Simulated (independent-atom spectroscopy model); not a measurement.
Simulated without chemical shifts from Dirac-Slater cross sections, dipole angular factors and TPP-2M paths; analyser transmission is flat. The TPP-2M gap parameter is set to 0, which shortens the paths if the solid is an insulator. Listed are full shells bound by more than 14 eV, with kinetic energy above 150 eV and area above 1 % of the strongest (a doublet is listed only if both partners pass the cuts on binding and kinetic energy, and then whole if its stronger partner passes 1 %); Auger lines and the 2s levels of N, O and F are left out, and shallow levels are bands in real solids. Conditions: photon energy 1486.7 eV, 90° between source and analyser; density 8.488 g/cm³.

Question: Which composition gives this spectrum?

| binding energy (eV) | relative intensity |
| --- | --- |
| 27.1 | 1.9 |
| 28.5 | 0.96 |
| 50.6 | 1.0 |
| 66.2 | 18.7 |
| 68.0 | 9.7 |
| 110.8 | 12.2 |
| 178.8 | 9.4 |
| 181.1 | 6.5 |
| 329.8 | 11.6 |
| 343.5 | 5.9 |
| 430.3 | 4.8 |
| 852.7 | 100.0 |
| 870.0 | 50.6 |
| 1008.6 | 33.4 |

In this model the signal per atom, relative to the largest, is 0.582 for the peak at 329.8, 1.00 for the peak at 852.7.

A. Zr₂Ni
B. Zr₆Ni₂₃
C. ZrNi
D. ZrNi₅

Answer: D. Assignments: 27.1 Zr 4p3/2, 28.5 Zr 4p1/2, 50.6 Zr 4s, 66.2 Ni 3p3/2, 68.0 Ni 3p1/2, 110.8 Ni 3s, 178.8 Zr 3d5/2, 181.1 Zr 3d3/2, 329.8 Zr 3p3/2, 343.5 Zr 3p1/2, 430.3 Zr 3s, 852.7 Ni 2p3/2, 870.0 Ni 2p1/2, 1008.6 Ni 2s. Intensity over signal per atom gives Zr 11.6/0.582 ≈ 20, Ni 100.0/1.00 ≈ 100, in the ratio 1 : 5.
